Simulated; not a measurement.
Yb:
```
Yb
1.0
    0.00000     2.61125     2.61125
    2.61125     0.00000     2.61125
    2.61125     2.61125     0.00000
Yb
1
Cartesian
  0.00000   0.00000   0.00000
```

Relaxed with PBE. Special points in fractions of this cell's reciprocal vectors: Γ (0.000, 0.000, 0.000); X (0.500, 0.000, 0.500); U (0.625, 0.250, 0.625); K (0.375, 0.375, 0.750); L (0.500, 0.500, 0.500); W (0.500, 0.250, 0.750).

Q: List the band energies nearest the Fermi level at these points for PBE in a plane-wave PAW code.

A: In eV from the Fermi level; about four levels below and three above (degenerate sets whole), none deeper than 8.9 eV; points with the same levels are listed once.

```json
[
 {"k": "Γ", "below": "-0.41 -0.41 -0.41 -0.31 -0.31 -0.31", "above": "2.86 2.86 2.86"},
 {"k": "X", "below": "-0.41 -0.41 -0.41 -0.41 -0.35 -0.34 -0.34", "above": "0.07 1.74 6.62"},
 {"k": "U", "below": "-0.39 -0.34 -0.33 -0.17", "above": "0.10 1.24 4.55"},
 {"k": "L", "below": "-0.42 -0.42 -0.32 -0.32 -0.31", "above": "0.37 2.64 2.64"},
 {"k": "W", "below": "-0.38 -0.38 -0.35 -0.02", "above": "0.79 0.79 2.86"}
]
```

Space group Fm-3m (fcc (Cu type)). The PBE relaxation kept the symmetry of its start. The workflow began spin-polarised and lost its moments. The 4f shell is in the valence. No Hubbard U is applied. Spin–orbit coupling is left out wherever it is not named.

Potentials: the later of the program's two PAW sets.
